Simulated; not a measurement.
## Computed properties of LaNiO$_{3}$

LaNiO₃:
Space group Pm-3m (No. 221); a = b = c = 3.7924 Å, α = β = γ = 90.00°

| atom | site | symmetry | x | y | z |
|---|---|---|---|---|---|
| La | 1b | m-3m | 0.5000 | 0.5000 | 0.5000 |
| Ni | 1a | m-3m | 0.0000 | 0.0000 | 0.0000 |
| O | 3d | 4/mm.m | 0.0000 | 0.0000 | 0.5000 |

Space group Pm-3m (No. 221), cubic perovskite; conventional cell a = 3.792 Å, b = 3.792 Å, c = 3.792 Å, α = 90.00°, β = 90.00°, γ = 90.00°.

Method: DFT-HSE06 with PAW potentials. The cell and atoms are relaxed at this level. Other levels are named where they apply.

Cell and energy:

* **Volume per atom**: 10.91 Å³
* **Density**: 7.48 g/cm³

Electronic structure:

- Electronic character = metallic (no gap)

Magnetism:

- Magnetic order: non-magnetic (starting moments vanished)

Mechanics:

Bulk modulus (Birch–Murnaghan fit): 210 GPa
Pressure derivative B′: 4.5

Charges:

* **Bader charges**: La +2.23, Ni +1.38, O -1.20 e

The workflow started from a Materials Project entry (that database holds measured and hypothetical structures alike); the Crystallography Open Database copy checked does not list it. COD files the formula under space group No. 167. Its standing as an ambient phase is unchecked. The cell was relaxed with HSE06 under the symmetry of its start; whether a distortion lowers the energy is not shown. The workflow began spin-polarised and lost its moments. The hybrid run found no gap, on a coarse k-mesh. Spin–orbit coupling is left out wherever it is not named.

Potentials: the later of the program's two PAW sets.
